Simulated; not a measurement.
# AuCu3-type CmPd3

Computed with an electronic-structure code (plane waves, PAW, 420 eV cutoff): PBE with spin–orbit coupling, two-component spinors, Γ-centred 8×8×8 mesh, 0.05 eV Gaussian smearing; PAW files: the program's generated set soft_2.

```
CELL_PARAMETERS angstrom
4.15840 0.00000 0.00000
0.00000 4.15840 0.00000
0.00000 0.00000 4.15840
ATOMIC_POSITIONS crystal
Cm 0.00000 0.00000 0.00000
Pd 0.00000 0.50000 0.50000
Pd 0.50000 0.50000 0.00000
Pd 0.50000 0.00000 0.50000
```

The start was a prototype's sites filled with these elements; the Crystallography Open Database holds the compound in this structure.

Magnetic state: ferromagnetic, site spin moments Cm 5.80 μB, along [001] (Cartesian), which lowers the symmetry.

The run above is the reference. The same cell was run again with other input settings; several of them aren't fit for production, so the rows show the settings' effect and aren't properties of the material.

| keys changed | outcome | ΔE (meV/atom) | P (GPa) | gap on the mesh (eV) | cell moment (μB) | largest force component (eV/Å) | SCF iterations | rough core-seconds | new warnings |
| --- | --- | --- | --- | --- | --- | --- | --- | --- | --- |
| none (reference) | converged | 0.0 | 0.0 | metal | 6.65 | 0.000 | – | – | – |
| kpoints.mp_grid.grid: [8, 8, 8] → [12, 12, 12]; accuracy: "high" | converged | 3.3 | 0.0 | metal | 6.61 | 0.000 | 16 | 900 | – |
| scf.mixing.preconditioner: "ldos"; scf.occupations.width: 0.05 → 0.025; hamiltonian.xc: "pbe" → "revpbe" | converged | – | 2.7 | metal | 6.67 | 0.000 | 14 | 300 | – |
| kpoints.mp_grid.shift: [0.5, 0.5, 0.5]; scf.eigensolver.kind: "davidson"; scf.convergence.dr2_threshold: 1e-09 | converged | 2.5 | 0.0 | metal | 6.71 | 0.000 | 17 | 210 | – |

ΔE is the energy with the smearing extrapolated to zero. It is left out where the change alters the Hamiltonian or the spin treatment. The varied runs start from atomic densities (corrected by the program's trained start where that serves), with the default search for lower states unless a row changes it, while the reference went on from a saved state, so a magnet may end in another state whatever the setting.

(1) What happens with these changes: hamiltonian.xc: "pbe" → "r2scan"?

(2) What happens with these changes: scf.occupations.method: "gaussian" → "cold"; scf.occupations.width: 0.05 → 0.3?

Answers:

(1) outcome converged, P (GPa) -2.6, gap on the mesh (eV) metal, cell moment (μB) 6.86, largest force component (eV/Å) 0.000, SCF iterations 19, rough core-seconds 600, new warnings cutoff below recommended.

(2) outcome converged, ΔE (meV/atom) 2.2, P (GPa) 0.1, gap on the mesh (eV) metal, cell moment (μB) 6.71, largest force component (eV/Å) 0.000, SCF iterations 17, rough core-seconds 300.

Of the reference: Without a U the 5f levels of Cm lie too near the Fermi level, so their share of the states there, and what hangs on it, is overstated. Site moments are of spin, integrated over Gaussian weights of 0.5 Å, which gives about a tenth less on f atoms than spheres do. Only parallel moments were tried, so the real magnetic order may be another.

The state of the open shells isn't shown to be the lowest.

Hardware used for the timed runs behind this: 4 threads of Arm Neoverse V1. The hosts were shared, and the program was a development build.
